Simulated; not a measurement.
FeCo$_{3}$ at several levels of theory

Method: plane-wave DFT with PAW. The atoms stay where they are, in a cell that isn't relaxed at these levels; pressure is positive in compression. Site moments are spin moments in atom-centred spheres that scale with the neighbour distance.

```
Fe Co
1.0
     3.53570    0.00000    0.00000
     0.00000    3.53570    0.00000
     0.00000    0.00000    3.53570
Fe Co
1 3
Direct
  0.00000 0.00000 0.00000
  0.50000 0.50000 0.00000
  0.50000 0.00000 0.50000
  0.00000 0.50000 0.50000
```

```
occupation rule                                 : Gaussian smearing, 0.1 eV
list of starting moments (μB, in atom order)    : 3.22 2.09 2.09 2.09
check for lower electronic states after the SCF : asked for but not made
```

```csv
functional,mesh,cutoff (eV),gap on mesh (eV),P (GPa),site moments (μB)
r2SCAN,12×12×12,500,metal,0.2,"Fe +2.92, Co +1.90 (×3)"
LDA,12×12×12,420,metal,-17.0,"Fe +2.52, Co +1.60 (×3)"
PBE,12×12×12,420,metal,1.6,"Fe +2.61, Co +1.68 (×3)"
PBEsol,12×12×12,420,metal,-8.5,"Fe +2.59, Co +1.66 (×3)"
```

Rough cost on one shared core, as a multiple of the first run's: LDA 0.4, PBE 0.4, PBEsol 0.4.

Wall time of the runs with 4 atoms in the input: PBEsol single point, 45 s; PBE single point, 45 s; LDA single point, 49 s; r2SCAN single point, 72 s. They ran on one thread of Intel Xeon Platinum 8259CL (Skylake/Cascade Lake) or virtual AMD Turin (Zen 5). The times give a sense of scale, and aren't a controlled comparison. The hosts were shared, and the program was a development build.
